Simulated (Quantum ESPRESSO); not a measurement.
**Quadrupole interaction in CdTe (changed cell)**

```yaml
crystal:
  lattice:
    - [0.00000, 3.24929, 3.29853]
    - [3.29853, 0.00000, 3.29853]
    - [3.29853, 3.24929, 0.00000]
  atoms:
    - { symbol: Cd, position: [0.00000, 0.00000, 0.00000] }
    - { symbol: Te, position: [0.25000, 0.25000, 0.25000] }
```
The cell was made here from a computed Materials Project entry: strained by -1 % along the cube axis and by +0.5 % across it, atoms relaxed (PBE without dispersion, pw.x of a modified build of Quantum ESPRESSO, symmetry kept). The parent is CdTe in F-43m. Stability against distortions was not tested.

Principal values are ordered |Vxx| ≤ |Vyy| ≤ |Vzz|, η = (Vxx − Vyy)/Vzz, and C_Q = eQVzz/h is given by its size. Cores are frozen. Cd, Te had no test against all-electron runs. Spin–orbit coupling is left out, a limit on Te.

Task: What do the calculations give at each independent site (field gradients by PBE PAW (JTH datasets; density from pw.x of Quantum ESPRESSO, gradients reconstructed from it by a script), 20 Ha, k-mesh 6×6×6 through Γ)?

Result: 
```tsv
site	site symmetry	Vzz (10²¹ V/m²)	η_Q	∣C_Q∣ (MHz)
Cd (atom 1)	-4m2	0.38	0.00	–
Te (atom 2)	-4m2	-0.87	0.00	–
```
